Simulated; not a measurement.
## Computed properties of Ho₂CF₂

Ho₂CF₂:
```
CELL_PARAMETERS angstrom
      3.63697     0.00000     0.00000
     -1.81849     3.14971     0.00000
      0.00000     0.00000     6.34187
ATOMIC_POSITIONS crystal
  Ho 0.33333 0.66667 0.21289
  Ho 0.66667 0.33333 0.78711
  C  0.00000 0.00000 0.00000
  F  0.66667 0.33333 0.38526
  F  0.33333 0.66667 0.61474
```
The run started spin-polarised and ended ferromagnetic.

Space group P-3m1 (No. 164); conventional cell a = 3.637 Å, b = 3.637 Å, c = 6.342 Å, α = 90.00°, β = 90.00°, γ = 120.00°.

Method: plane-wave PAW r²SCAN. Geometry: relaxed at this level of theory. Other levels are named where they apply.

Cell and energy:

```
Property             Result
---------------  ----------
Volume per atom    14.53 Å³
Density          8.68 g/cm³
```

Electronic structure:

```
Item                                                                                     Value
----------------------------------------  ----------------------------------------------------
Band gap                                                                    1.27 eV (indirect)
Valence-band maximum                      off the standard path, at k = (-0.031, 0.031, 0.344)
Conduction-band minimum                                            at K (2 equivalent valleys)
Smallest direct gap on the standard path                                               1.36 eV
```

Magnetism:

```
Property                                             Value
----------------------------------------  ----------------
Magnetic order                               ferromagnetic
Net moment                                1.60 μB per atom
```

The workflow started from a Materials Project entry (that database holds measured and hypothetical structures alike); the Crystallography Open Database copy checked does not list it. Its standing as an ambient phase is unchecked. Symmetry was held in the r²SCAN relaxation; its stability against distortions is not shown here. Spin order of the final state: ferromagnetic, the only order run, not a proven ground state. The 4f shell is in the valence, and the state reached may lie above the lowest one. Other orbital occupations within this spin state were not tried. No Hubbard U is applied. Spin–orbit coupling is left out wherever it is not named.

Potentials: the later of the program's two PAW sets.
